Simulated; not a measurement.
## Ti2SiGe2: balancing the decomposition

The calculation used DFT PBE, scalar-relativistic, plane waves, PAW. All cells share a 420 eV cutoff and Γ-centred k meshes spaced at most about 0.3 Å⁻¹ (about 0.25 or finer for metals, 2π included). No spin polarisation.

The zero of energy is the elements' standard structures at the same level; no fitted shifts are applied.

All energies are static (0 K, no zero-point motion).

A trial structure of Ti2SiGe2 (reached from: random cell; relaxed: space group P-3m1 (No. 164), a = 2.977 Å, c = 10.768 Å) has a formation energy of -0.221 eV/atom. It holds Ge–Ge pairs (shortest 2.50 Å). At its composition the lowest mixture among the elements and 15 reference phases computed alike (others may be missing) consists of these:

```
       phase             source  ΔE_f (eV/atom)
TiGe2 (Fddd)                COD          -0.424
 TiSi (Pnma)  Materials Project          -0.774
```

Question: Write the balanced decomposition and find its energy per atom, per formula unit and per mole of formula units.

Answer: Balancing Ti, Si and Ge gives Ti2SiGe2 → TiGe2 + TiSi. The left side holds 5 atoms, and the products take 3/5 (TiGe2) and 2/5 (TiSi) of them. The mixture therefore lies at 3/5 × (-0.424) + 2/5 × (-0.774) = -0.564 eV/atom. The reaction energy is -0.564 − (-0.221) = -0.343 eV/atom. Times 5 atoms that is -1.715 eV per Ti2SiGe2, and times 96.485 it is -165 kJ per mole of Ti2SiGe2. Decomposition is downhill, so the trial structure is unstable against this mixture.
